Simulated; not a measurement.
K3Cd: what symmetry allows forces and stress to be

```xyz
4
Lattice="-3.0477 3.1145 4.9562 3.0477 -3.1145 4.9562 3.0477 3.1145 -4.9562" Properties=species:S:1:pos:R:3 pbc="T T T"
K     0.1350    3.1145    2.4609
K     3.1827    0.0000    2.4952
K    -0.1946    0.0000    4.9562
Cd   -0.0753    0.0000    0.0000
```

Level of theory: DFT PBE, scalar-relativistic, plane waves, PAW.

Plane waves to 420 eV, a k mesh through Γ of 8×8×8 on the computed 4-atom cell and Gaussian smearing (0.10 eV); no spin polarisation.

This distorted cell has space group Imm2, with 4 operations.

Without a calculation: in which directions can each atom feel a force?

A force must be left unchanged by every operation that keeps its atom in place, so it lies in the space that those operations leave fixed. Atoms that the group maps onto each other feel forces of one size.
```
atom site symmetry operations at the site equivalent to atom allowed force (Cartesian)
  K1            m..                       2                   1  in the plane normal to (0.00, 1.00, 0.00)
  K2            m..                       2                   1  in the plane normal to (0.00, 1.00, 0.00)
  K3            mm2                       4                   3                   along (1.00, 0.00, 0.00)
 Cd4            mm2                       4                   4                   along (1.00, 0.00, 0.00)
```

That leaves 4 independent force components of 12, tied by 1 condition that the forces sum to zero, so 3 remain. A relaxation in this cell that keeps the symmetry moves the atoms in these directions alone.

And the stress tensor?

It must be invariant under the point group, which leaves 3 independent components: yz, xz, xy vanish.

Do the computed values obey this?

Yes. Forces (eV/Å):
```
K1  -0.173  0.000  0.058
K2  -0.173  0.000 -0.058
K3   0.240  0.000  0.000
Cd4  0.106  0.000  0.000
```

Stress (GPa, compression positive, xx yy zz yz xz xy): 0.79 0.44 0.74 0.00 0.00 0.00. The program imposes the same operations on density, forces and stress, so this confirms the analysis and is no independent test of the calculation.

The PBE single point behind this (4 atoms in its input) took 36 s (wall time) on one thread (processor not recorded). The program was a development build.
